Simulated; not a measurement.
Relaxed SnS (rock salt):

```
SnS
1.0
    0.00000     5.69341     5.69341
    2.84671     2.84671     5.69341
    2.84671     2.84671     0.00000
Sn S
2 2
Cartesian
  2.84671   8.54012   8.54012
  2.84671   5.69341   5.69341
  0.00000   0.00000   0.00000
  2.84671   5.69341   8.54012
```

A phonon eigenvector at X = (0.5, 0.5, 0.0) is frozen into this cell: atom i moves by Q times the vector below, so Q is the largest atomic displacement, in Å. The cell is held. It is one choice among 2 degenerate patterns. (q is in reciprocal vectors of the primitive cell; the cell shown is doubled to hold the pattern.)

| atom | x | y | z |
|---|---|---|---|
| Sn1 | 0.000 | 0.103 | 0.000 |
| Sn2 | 0.000 | -0.103 | 0.000 |
| S3 | 0.000 | -1.000 | 0.000 |
| S4 | 0.000 | 1.000 | 0.000 |

All values below come from LDA (plane waves to 420 eV, PAW, scalar-relativistic). k mesh 10×10×10 (Γ-centred), Fermi-Dirac smearing 0.05 eV. SnS was relaxed with its symmetry unable to fall. This is one of several known forms of SnS; the measured ambient cells at hand have space group No. 62.

```tsv
Q (Å)	−dE/dQ from forces (eV/Å)
-0.100	0.183
-0.083	0.145
-0.067	0.111
-0.050	0.080
-0.033	0.052
-0.017	0.025
0.000	0.000
0.017	-0.025
0.033	-0.052
0.050	-0.080
0.067	-0.111
0.083	-0.145
0.100	-0.183
```

**Question.** What harmonic wavenumber does the curvature at Q = 0 give?

**Answer.** 78 cm⁻¹. E″ = 1.50 eV/Å², M = Σ mᵢ|uᵢ|² = 66.7 u, ν̃ = 521.5·√(|E″|/M).

(For displaced atoms, the force is minus the slope of the energy, and its curvature is a force constant, which sets phonon frequencies.)
